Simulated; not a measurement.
An input for a plane-wave PAW code:

```yaml
crystal:
  lattice:
    - [4.3369551756, 0.0, 0.0]
    - [-2.1684775878, 3.7559133572, 0.0]
    - [0.0, 0.0, 3.7170180926]
  atoms:
    - { symbol: Cm, position: [0.0, 0.0, 0.0], spin: 7.37 }
    - { symbol: Pd, position: [0.6666666667, 0.3333333333, 0.5] }
    - { symbol: Ge, position: [0.3333333333, 0.6666666667, 0.5] }
basis:
  ecutwfc: 420
  ecutrho_ratio: 4
kpoints:
  mp_grid: { grid: [8, 8, 8] }
hamiltonian:
  xc: pbesol
scf:
  occupations: { method: gaussian, width: 0.05 }
  lower_state_search: "off"
output:
  forces: true
  stress: true
  eigenvalues: true
  populations: true
magnetization:
  spin_polarized: true
relax:
  f_tol: 0.01
  max_steps: 40
  cell: { stress_tol: 0.1, fix: [volume] }
checkpoint:
  read: start.run
```

Launched as:
```sh
dft run input.yaml --threads 4 --pin off --max-ram 4096MiB --backend cpu --events-out ev --progress --plain --runs-dir out
```

The folder start.run holds the converged state of an earlier run on the same cell; the run starts from that state's density and uses only the symmetry operations that the state has.

The structure was built from a prototype; whether the compound forms in it isn't claimed.

Task: What will the run give?

Result: Energy lowered by 11.1 meV/atom, pressure -2.0 GPa, gap on the mesh zero (metallic), site spin moments Cm 6.69 μB (PBEsol, scalar-relativistic).

The output:

```
Pseudopotentials: kind: paw
Pseudopotential: Cm, paw, valence charge 18, recommended cutoff 420 eV (normal), Cm.paw
Pseudopotential: Pd, paw, valence charge 18, recommended cutoff 420 eV (normal), Pd.paw
Pseudopotential: Ge, paw, valence charge 14, recommended cutoff 420 eV (normal), Ge.paw
Crystal: 3 atoms, lattice volume = 60.547 Å³
Basis set: ecut = 420 eV, 1183 PW (Γ), exchange–correlation on 60×60×50 points (8 copies of the dense FFT grid, shifted against one another)
Bands: 35, of which v1, the nominal top of the filled ones, is band 25 counted from 1 (24 counted from 0)
Symmetry: 12 space group operations
Space group: P-6m2 (ITA 187), of the structure as read, at distance tolerance 3.9e-5 Å
Magnetic group: BNS 187.209 (UNI 1439), of the structure as read, at distance tolerance 3.9e-5 Å
k-points: 50 of 512 (time reversal used)
Initial density: read from a saved state, or passed on in memory by an earlier SCF of this step, an earlier step, the calling program or the single point that the run made first
Starting moments: Σ|m| = 7.37 μB on 1 of 3 sites; this step starts from the density that it was given
Initial wavefunctions: pseudopotential atomic-orbital guess
Functional: x = pbesol(κ = 0.804, μ = 0.12346), c = pbesol(β = 0.046)
iter 1 solved again at ethr=2.05e-5 eV; its pass at ethr=3.10e-3 eV (dr2=1.03e-2 eV) is discarded
```

SCF trace (energy estimate counted from the last row; the run made several SCF loops, for ionic steps, more bands or searches for a lower state, numbered loop.iteration):
```
iteration  ΔE (eV)  density residual (eV)  M (μB)
      1.1    0.030                1.03e-2   6.950
      1.2    0.031                5.74e-3   6.952
      1.3    0.033                1.49e-3   6.952
      1.4    0.033                1.32e-4   6.953
      1.5    0.033                4.69e-6   6.952
      1.6    0.033                1.18e-6   6.952
      1.7    0.033                4.34e-7   6.952
      1.8    0.033                8.10e-9   6.952
      2.1    0.005                4.06e-3   6.930
      2.2  4.2e-03                1.56e-3   6.929
      2.3  2.6e-03                5.89e-4   6.928
      2.4  2.7e-03                2.02e-5   6.927
      2.5  2.7e-03                2.89e-6   6.927
        …        …                      …       …
      5.5    0.000               7.91e-10   6.904
      5.6    0.000               4.49e-10   6.904
      5.7    0.000               1.66e-10   6.904
      5.8    0.000               3.20e-11   6.904
```

```
SCF converged after 8 iterations
Magnetization: 6.9042 μB (28.4521 up, 21.5479 down)
Absolute magnetization: 6.9804 μB (∫|ρ↑−ρ↓|, with the PAW one-centre terms)
Per-site moments (μB) at R_I (Å): [(6.68546, 1.28565), (0.01887, 1.05335), (-0.02380, 1.05335)]
Free energy (F): -27156.468951 eV
E sigma→0 (E₀):  -27156.468407 eV
Entropy (-TS):   -0.001087 eV (-0.362 meV/atom)
Fermi energy:    15.872002 eV
--- Forces (eV/Å), atoms counted from 1 ---
  atom   1  Cm     0.00000000     0.00000000     0.00000000
  atom   2  Pd     0.00000000     0.00000000     0.00000000
  atom   3  Ge     0.00000000     0.00000000     0.00000000
--- Stress (GPa, compression-positive) ---
       -2.017511       0.000000       0.000000
        0.000000      -2.017511       0.000000
        0.000000       0.000000      -1.993498
  P = ⅓ Tr σ = -2.0095 GPa (-20.095 kbar)
--- Relaxed structure (4 steps of the walk, 4 accepted, 1 SCFs on fresh bases) ---
  F+E_penalty+E_count = -27156.46895053 eV   max|allowed force component| = 7.710e-17 eV/Å   (the final SCF, on the basis selected at the relaxed cell)
  cell:  # Å, volume = 60.5474 Å³
    - [4.42291, 0.00000, 0.0]
    - [-2.21146, 3.83035, 0.0]
    - [0.0, 0.0, 3.57395]
  atoms:
    - { symbol: Cm, position: [0.00000, 0.00000, 0.0] }
    - { symbol: Pd, position: [0.66667, 0.33333, 0.5] }
    - { symbol: Ge, position: [0.33333, 0.66667, 0.5] }
--- Löwdin populations: 3 sites ---
  site symbol       q [e]    m [muB]
     0     Cm     18.1118     6.9519
     1     Pd     17.1988     0.0185
     2     Ge     14.5167    -0.0627
```

Run time: 42 s on 4 threads of Intel(R) Xeon(R) 6975P-C (Granite Rapids), on a shared host, peak memory 0.62 GiB.

Without a U the 5f levels of Cm lie too near the Fermi level, so their share of the states there, and what hangs on it, is overstated. For elements this heavy, spin–orbit coupling would shift levels and gaps; it isn't included here. Site moments are of spin, integrated over atomic spheres. No antiparallel order was tried.
